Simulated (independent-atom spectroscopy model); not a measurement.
# X-ray reflectivity of IrO₂ / C / In / Cr / SiO₂

Calculated: specular X-ray reflectivity by Parratt recursion with Névot-Croce roughness and Henke factors; no beam divergence or background; θ is the grazing angle of incidence, not 2θ. Photon energy 8047.8 eV; layers from the top.

```
layer  density (g/cm³)  thickness (nm)  roughness of its top (nm)
 IrO₂            11.17            54.4                       0.19
    C             1.95            2.22                       0.57
   In             6.75            26.6                       0.69
   Cr             6.52            23.5                        0.6
 SiO₂              2.2       substrate                        0.4
```

```
θ (°)  log₁₀ R
 0.06    -0.01
 0.07    -0.01
 0.08    -0.01
 0.09    -0.01
  0.1    -0.02
 0.11    -0.02
 0.12    -0.02
 0.13    -0.02
 0.14    -0.02
 0.15    -0.02
 0.16    -0.03
 0.17    -0.03
 0.18    -0.03
 0.19    -0.03
  0.2    -0.04
 0.21    -0.04
 0.22    -0.04
 0.23    -0.04
 0.24    -0.05
 0.25    -0.05
 0.26    -0.05
 0.27    -0.05
 0.28    -0.06
 0.29    -0.06
  0.3    -0.06
 0.31    -0.07
 0.32    -0.07
 0.33    -0.08
 0.34    -0.09
 0.35    -0.09
 0.36    -0.10
 0.37    -0.11
 0.38    -0.12
 0.39    -0.14
  0.4    -0.16
 0.41    -0.19
 0.42    -0.24
 0.43    -0.32
 0.44    -0.43
 0.45    -0.54
 0.46    -0.67
 0.47    -0.73
 0.48    -0.78
 0.49    -0.94
  0.5    -1.04
 0.51    -1.01
 0.52    -1.01
 0.53    -1.13
 0.54    -1.37
 0.55    -1.34
 0.56    -1.21
 0.57    -1.24
 0.58    -1.36
 0.59    -1.58
  0.6    -1.73
 0.61    -1.49
 0.62    -1.37
 0.63    -1.46
 0.64    -1.67
 0.65    -1.90
```

The reflectivity stays below one half from 0.43° on. Away from its ends the grid shows 3 minima deeper than 0.02 in log₁₀ R, and log₁₀ R is -1.9 at 0.65°.
